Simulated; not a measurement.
SrCa2 and its competing phases

Method: DFT PBE, scalar-relativistic, plane waves, PAW. All cells share a 420 eV cutoff and Γ-centred k meshes spaced at most about 0.3 Å⁻¹ (about 0.25 or finer for metals, 2π included). No spin polarisation.

The zero of energy is the elements' standard structures at the same level; no fitted shifts are applied.

Temperature and zero-point effects are left out.

The competitors are the elements and 3 reference phases of this chemical system (from databases or known types: Sr3Ca, SrCa, SrCa3), relaxed at the same level; other known phases may be missing.

The candidate was reached from: random cell.

```cif
data_structure
_symmetry_space_group_name_H-M 'Fm-3m'
_symmetry_Int_Tables_number 225
_cell_length_a 12.1564
_cell_length_b 12.1564
_cell_length_c 12.1564
_cell_angle_alpha 90.000
_cell_angle_beta 90.000
_cell_angle_gamma 90.000
_cell_volume 1796.46
loop_
_atom_site_label
_atom_site_type_symbol
_atom_site_symmetry_multiplicity
_atom_site_Wyckoff_symbol
_atom_site_fract_x
_atom_site_fract_y
_atom_site_fract_z
_atom_site_occupancy
Sr1 Sr 4 b 0.50000 0.00000 0.00000 1
Sr2 Sr 8 c 0.25000 0.75000 0.75000 1
Ca1 Ca 24 e 0.78296 0.00000 0.00000 1
```

Task: Into what would it decompose?

Result: Its formation energy is 0.272 eV/atom. The lowest competing mixture at this composition is this:

| phase | space group | source | share of atoms | ΔE_f (eV/atom) |
| --- | --- | --- | --- | --- |
| Sr | - | element | 0.3333 | 0.000 |
| Ca | - | element | 0.6667 | 0.000 |

The mixture lies at 0.000 eV/atom, and the candidate lies 0.27 eV/atom above it. The candidate matches no cell in the subsets of the Crystallography Open Database and the Materials Project at hand. A phase this far over the hull is unlikely to be made.
